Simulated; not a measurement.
**From formation energies to a reaction energy: Ba3B2**

The calculation used DFT PBE, scalar-relativistic, plane waves, PAW. Settings: cutoff 420 eV, Γ-centred meshes spaced at most about 0.3 Å⁻¹, and about 0.25 Å⁻¹ or finer for metals (2π included), Gaussian smearing. No spin polarisation.

Formation energies are uncorrected and refer to the elements' standard structures at the same level.

Temperature and zero-point effects are left out.

A trial structure of Ba3B2 (reached from: random cell; relaxed: space group Immm (No. 71), a = 4.051 Å, b = 6.670 Å, c = 14.500 Å) has a formation energy of 0.282 eV/atom. It holds B–B pairs (shortest 1.56 Å). At its composition the lowest mixture among the elements and 1 reference phase computed alike (others may be missing) consists of these:

```tsv
phase	source	ΔE_f (eV/atom)
Ba (solid)	element	-0.001
BaB6 (Pm-3m)	Materials Project	-0.432
```

The lowest database cell of Ba (-0.001) lies slightly below the reference, hence the non-zero entry.

Question: Write the balanced decomposition and find its energy per atom, per formula unit and per mole of formula units.

Answer: Balancing Ba and B gives 3 Ba3B2 → 8 Ba + BaB6. The left side holds 15 atoms, and the products take 8/15 (Ba) and 7/15 (BaB6) of them. The mixture therefore lies at 8/15 × (-0.001) + 7/15 × (-0.432) = -0.202 eV/atom. The reaction energy is -0.202 − (0.282) = -0.484 eV/atom. Times 5 atoms that is -2.420 eV per Ba3B2, and times 96.485 it is -233 kJ per mole of Ba3B2. Decomposition is downhill, so the trial structure is unstable against this mixture.
